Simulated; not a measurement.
Input:

Input:
```yaml
crystal:
  lattice:
    - [5.2903505687, 0.0, 0.0]
    - [-2.6451752844, 4.5815779874, 0.0]
    - [0.0, 0.0, 4.9318753535]
  atoms:
    - { symbol: Ta, position: [0.6668034722, 0.6668034722, 0.7532612422] }
    - { symbol: Ta, position: [0.3331965278, 0.3331965278, 0.2467387578] }
    - { symbol: Ta, position: [0.3331965278, 0.0, 0.7532612422] }
    - { symbol: Ta, position: [0.6668034722, 0.0, 0.2467387578] }
    - { symbol: Ta, position: [0.0, 0.3331965278, 0.7532612422] }
    - { symbol: Ta, position: [0.0, 0.6668034722, 0.2467387578] }
    - { symbol: N, position: [0.6666666667, 0.3333333333, 0.5] }
    - { symbol: N, position: [0.3333333333, 0.6666666667, 0.5] }
    - { symbol: N, position: [0.0, 0.0, 0.0] }
kpoints:
  mp_grid: { grid: [9, 9, 8] }
hamiltonian:
  xc: r2scan
  pseudopotentials: { kind: paw }
scf:
  occupations: { method: gaussian, width: 0.05 }
relax:
  f_tol: 0.01
  max_steps: 60
  cell: { stress_tol: 0.015 }
output: { eigenvalues: true }
```

Output (shortened):

```
Pseudopotential: Ta, paw, valence charge 13
Pseudopotential: N, paw, valence charge 5
Functional definition: r2SCAN
Crystal: 9 atoms, lattice volume = 119.540 Å³
Basis set: ecut = 500 eV, 3005 PW (Γ), exchange–correlation on 160×160×144 points (64 copies of the dense FFT grid, shifted against one another)
Bands: 56, of which v1, the nominal top of the filled ones, is band 47 counted from 1 (46 counted from 0)
Symmetry: 12 space group operations
Space group: P-31m (ITA 162), of the structure as read, at distance tolerance 4.9e-5 Å
k-points: 81 of 648
SCF 1 converged in 8 iterations: F = -60829.664388 eV  dr2 = 3.18e-8
relax step   1: F+E_penalty+E_count = -60829.66438767 eV  Δ(F+E_penalty+E_count) = +0.000e0 eV  max|allowed force component| = 1.684e-2 eV/Å  Δτ_max = 0.0000 Å  P = -0.032 GPa  Ω = 119.540 Å³  (8 SCF iters, dr2 threshold 1.00e-7 eV, accepted)
Crystal: 9 atoms, lattice volume = 119.570 Å³
SCF 2 converged in 6 iterations: F = -60829.664152 eV  dr2 = 7.51e-9
relax step   2: F+E_penalty+E_count = -60829.66415218 eV  Δ(F+E_penalty+E_count) = +2.355e-4 eV  max|allowed force component| = 3.524e-2 eV/Å  Δτ_max = 0.0031 Å  P = -0.067 GPa  Ω = 119.570 Å³  energy of the carried Pulay correction = -1.503e-5 eV  (6 SCF …
Crystal: 9 atoms, lattice volume = 119.511 Å³
SCF 3 converged in 10 iterations: F = -60829.664467 eV  dr2 = 3.58e-13
relax step   3: F+E_penalty+E_count = -60829.66446706 eV  Δ(F+E_penalty+E_count) = -7.939e-5 eV  max|allowed force component| = 3.273e-3 eV/Å  Δτ_max = 0.0011 Å  P = +0.052 GPa  Ω = 119.511 Å³  energy of the carried Pulay correction = +1.402e-5 eV  (10 SCF iters, accepted)
Crystal: 9 atoms, lattice volume = 119.538 Å³
SCF 4 converged in 5 iterations: F = -60829.664458 eV  dr2 = 1.85e-9
relax step   4: F+E_penalty+E_count = -60829.66445833 eV  Δ(F+E_penalty+E_count) = +8.727e-6 eV  max|allowed force component| = 8.111e-4 eV/Å  Δτ_max = 0.0001 Å  P = -0.015 GPa  Ω = 119.538 Å³  energy of the carried Pulay correction = +7.790e-7 eV  (5 SCF …
Crystal: 9 atoms, lattice volume = 119.532 Å³
SCF 5 converged in 5 iterations: F = -60829.664462 eV  dr2 = 1.18e-10
relax step   5: F+E_penalty+E_count = -60829.66446182 eV  Δ(F+E_penalty+E_count) = -3.489e-6 eV  max|allowed force component| = 7.400e-5 eV/Å  Δτ_max = 0.0000 Å  P = +0.000 GPa  Ω = 119.532 Å³  energy of the carried Pulay correction = +3.865e-6 eV  (5 SCF …
Crystal: 9 atoms, lattice volume = 119.532 Å³
SCF 6 converged in 4 iterations: F = -60829.664461 eV  dr2 = 3.30e-12
relax step   6: F+E_penalty+E_count = -60829.66446118 eV  Δ(F+E_penalty+E_count) = +6.438e-7 eV  max|allowed force component| = 6.582e-5 eV/Å  Δτ_max = 0.0000 Å  P = +0.000 GPa  Ω = 119.532 Å³  stress off target by 7.88e-4 GPa  SCF on the basis re-selected at …
SCF converged after 4 iterations
Stability not checked: this state was not tested for a lower state beside it, because too few of the mixer's solves of this state at the end of the SCF gave a …
Free energy (F): -60829.664461 eV
Harris-Foulkes:  -60829.664461 eV  (|F-HF|=1.46e-11)
Internal energy: -60829.661844 eV  (E = F + TS)
E sigma→0 (E₀):  -60829.663153 eV
Entropy (-TS):   -0.002617 eV (-0.291 meV/atom)
Fermi energy:    19.948486 eV
--- Per-component energies (eV) ---
  E_band       = -582.921107
  E_kinetic    = 2607.471574
  E_local      = -3631.124648  (includes V_loc(G=0)·N_el)
  E_nonlocal   = 222.108376
  E_hartree    = 1257.072734
  E_xc         = -1411.102365
  E_vxc        = -1592.697632  (∫ρ·V_xc dr)
  E_paw        = -50926.058885  (= ΣΔE_a)
  E_vpaw       = -784.118108  (= ΣTr[D̂ρ^β])
  E_aug_tail   = 0.000586  (compensation charges beyond the density's cutoff)
  E_vtau       = 81.293280  (kinetic-family band-sum trace: ∫τ·v_τ [+ j·A + Jᵃ·Aᵃ] dr)
  E_ewald      = -8943.402841
  E_core_change = -4.626375  (= ΣΔE_core)
  E_smearing   = -0.002617  (= −TS)
  E_closure    = 0.000000  (closes the sum)
  Σ components = -60829.664461   (vs F -60829.664461, Δ=0.00e0)
--- Forces (eV/Å), atoms counted from 1 ---
  atom   1  Ta     0.00001699     0.00002942     0.00006582
  atom   2  Ta    -0.00001699    -0.00002942    -0.00006582
  atom   3  Ta    -0.00003397     0.00000000     0.00006582
  atom   4  Ta     0.00003397     0.00000000    -0.00006582
  atom   5  Ta     0.00001699    -0.00002942     0.00006582
  atom   6  Ta    -0.00001699     0.00002942    -0.00006582
  atom   7  N      0.00000000     0.00000000     0.00000000
  atom   8  N      0.00000000     0.00000000     0.00000000
  atom   9  N      0.00000000     0.00000000     0.00000000
  max |Σ_I F_I| component: 1.85e-17 eV/Å
--- Stress (GPa, compression-positive) ---
        0.000562       0.000000       0.000000
        0.000000       0.000562       0.000000
        0.000000       0.000000      -0.000788
  P = ⅓ Tr σ = 0.0001 GPa (0.001 kbar)
--- Band table (eV; the first three rows and the last of 81) ---
  k-point 0: bands = ["-50.4236", "-50.3409", "-50.3268", "-50.3268", "-50.3262", "-50.3262", "-17.0773", "-16.6886", "-16.5144", "-16.5144", "-16.4893", "-16.4893", "-16.4714", "-16.3594", "-16.3271", "-16.2367", "-16.2367", "-16.2145", "-16.2145", …
  k-point 1: bands = ["-50.4205", "-50.3441", "-50.3268", "-50.3268", "-50.3261", "-50.3261", "-17.0454", "-16.6758", "-16.6043", "-16.6043", "-16.4546", "-16.4329", "-16.4329", "-16.3794", "-16.3409", "-16.2765", "-16.2765", "-16.1464", "-16.1464", …
  k-point 2: bands = ["-50.4117", "-50.3530", "-50.3270", "-50.3270", "-50.3260", "-50.3260", "-16.9557", "-16.6943", "-16.6943", "-16.6394", "-16.4589", "-16.4589", "-16.4465", "-16.3968", "-16.3796", "-16.2370", "-16.2370", "-16.0842", "-16.0842", …
  k-point 80: bands = ["-50.3673", "-50.3670", "-50.3670", "-50.3235", "-50.3230", "-50.3230", "-16.8126", "-16.8126", "-16.7486", "-16.5251", "-16.4468", "-16.4468", "-16.4172", "-16.4172", "-16.4005", "-16.2001", "-16.1322", "-16.1322", "-16.0913", …
--- Relaxed structure (5 steps of the walk, 4 accepted, 1 SCFs on fresh bases) ---
  F+E_penalty+E_count = -60829.66446118 eV   max|allowed force component| = 6.582e-5 eV/Å   (the final SCF, on the basis selected at the relaxed cell)
  cell:  # Å, volume = 119.5317 Å³
    - [5.290914380707185, 2.8870564684011706e-11, 0.0]
    - [-2.645457190378595, 4.582066262926397, 0.0]
    - [0.0, 0.0, 4.930501577134853]
  atoms:
    - { symbol: Ta, position: [0.6669671025579329, 0.6669671025579327, 0.7531502725035077] }
    - { symbol: Ta, position: [0.3330328974420672, 0.33303289744206716, 0.24684972749649214] }
    - { symbol: Ta, position: [0.3330328974420672, 0.0, 0.7531502725035077] }
    - { symbol: Ta, position: [0.6669671025579329, 0.0, 0.24684972749649214] }
    - { symbol: Ta, position: [-2.7755575615628914e-17, 0.33303289744206716, 0.7531502725035077] }
    - { symbol: Ta, position: [-5.551115123125783e-17, 0.6669671025579327, 0.24684972749649214] }
    - { symbol: N, position: [0.6666666666666667, 0.33333333333333326, 0.49999999999999994] }
    - { symbol: N, position: [0.3333333333333332, 0.6666666666666665, 0.49999999999999994] }
    - { symbol: N, position: [0.0, 0.0, 0.0] }
```

Cost: roughly 3 core-minutes on shared cores.

The first step of the workflow began from a Materials Project structure, measured or hypothetical; the Crystallography Open Database copy checked does not list it. Whether it is the stable phase at ambient conditions was not checked. The cell was relaxed with r²SCAN under the symmetry of its start; whether a distortion lowers the energy is not shown. The run is not spin-polarised. Spin–orbit coupling is left out wherever it is not named.

Potentials: the later of the program's two PAW sets.

The program is a plane-wave DFT code.
